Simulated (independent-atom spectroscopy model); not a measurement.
# X-ray reflectivity of CdTe / InP

Simulated: specular X-ray reflectivity by Parratt recursion with Névot-Croce roughness and Henke factors; no beam divergence or background; θ is the grazing angle of incidence, not 2θ. Photon energy 6930.3 eV; layers from the top.

| layer | density (g/cm³) | thickness (nm) | roughness of its top (nm) |
| --- | --- | --- | --- |
| CdTe | 5.08 | 2.45 | 0.6 |
| InP | 4.81 | substrate | 0.82 |

```csv
θ (°),log₁₀ R
0.1,-0.04
0.15,-0.06
0.2,-0.08
0.25,-0.12
0.3,-0.18
0.35,-0.46
0.4,-1.01
0.45,-1.38
0.5,-1.66
0.55,-1.89
0.6,-2.10
0.65,-2.28
0.7,-2.44
0.75,-2.59
0.8,-2.73
0.85,-2.86
0.9,-2.99
0.95,-3.11
1,-3.22
1.05,-3.33
1.1,-3.44
1.15,-3.54
1.2,-3.64
1.25,-3.74
1.3,-3.84
1.35,-3.93
1.4,-4.03
1.45,-4.12
1.5,-4.22
1.55,-4.31
1.6,-4.41
1.65,-4.50
1.7,-4.59
1.75,-4.69
1.8,-4.78
1.85,-4.87
1.9,-4.97
1.95,-5.06
2,-5.15
2.05,-5.24
2.1,-5.34
2.15,-5.43
2.2,-5.52
2.25,-5.62
2.3,-5.71
2.35,-5.80
2.4,-5.90
2.45,-5.99
2.5,-6.09
2.55,-6.18
2.6,-6.27
2.65,-6.37
2.7,-6.46
2.75,-6.56
2.8,-6.66
2.85,-6.75
2.9,-6.85
2.95,-6.95
3,-7.04
3.05,-7.14
```

The reflectivity stays below one half from 0.35° on. Away from its ends the grid shows no minima deeper than 0.02 in log₁₀ R, and log₁₀ R is -7.1 at 3.05°.
